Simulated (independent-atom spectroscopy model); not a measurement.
Calculated: angle-resolved photoelectron peak ratio of a uniform film on a substrate, with effective attenuation lengths from TPP-2M inelastic mean free paths (nominal band gaps) corrected for elastic scattering by the single-scattering albedo, Dirac-Hartree-Slater cross sections, magic-angle geometry in the dipole approximation. Angles are from the surface normal. Film GaAs (4.97 g/cm³) on Al₂O₃ (3.95 g/cm³), photon energy 1486.7 eV, peaks Ga 2p3/2 (film) and O 1s (substrate).

Attenuation lengths: 0.853 nm for the film peak in the film, 1.80 nm for the substrate peak in the film and 2.06 nm in the substrate.

Problem. The model is R = R∞·[1 − exp(−d/(L_f cos θ))]/exp(−d/(L_s cos θ)), with L_f and L_s the lengths of the film and substrate peaks in the film, and R∞ = 0.8961 the ratio of the two bulk signals. How thick is the film?

```
emission angle (°)  film/substrate ratio
                 0                  1.03
                10                  1.05
                20                  1.10
                30                  1.21
                40                  1.39
                45                  1.52
                50                  1.70
                55                  1.96
```

Solution. d = 0.96 nm. At normal emission 1 − exp(−d/L_f) = 0.676 and exp(−d/L_s) = 0.586, which gives R ≈ 1.03.
